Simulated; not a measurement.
With the unnamed program at the LDA level (PAW), CdSe in the hexagonal phase (P6_3mc; Cd on 2a, Cd on 2b, Se on 2a, Se on 2b) relaxes to a = 4.248 Å, c = 13.878 Å. Cd on 2a has 4 nearest neighbours from 2.60 Å (tetrahedral); Cd on 2b has 4 nearest neighbours from 2.60 Å (tetrahedral); Se on 2a has 4 nearest neighbours from 2.60 Å (tetrahedral); Se on 2b has 4 nearest neighbours from 2.60 Å (tetrahedral). Against the elements it lies at -0.54 eV/atom, with no fitted shifts.

It is gapped at this level: 0.43 eV (direct). The valence maximum lies at Γ and the conduction minimum at Γ. Electrons at the band edge weigh 0.043 mₑ (isotropic).

An equation-of-state fit gives a bulk modulus of 578 kbar. The relaxed-ion elastic constants in GPa are C11 = 81.0, C12 = 49.8, C13 = 42.0, C33 = 90.5, C44 = 13.9. The elastic constants imply a Debye temperature near 186 K. The phonon dispersion is stable (no imaginary branch). Without the LO–TO term the highest mode at Γ lies at 201 cm^-1.

A made-up cell: these elements were put on the sites of a structure type. Its sites differ from those of the usual phase in this space group: another stacking or structure type. The cell was relaxed with LDA under the symmetry of its start. The references are the lowest solids computed at this level, not always the standard phases. Spin–orbit coupling is left out wherever it is not named.

Potentials: the later of the program's two PAW sets.
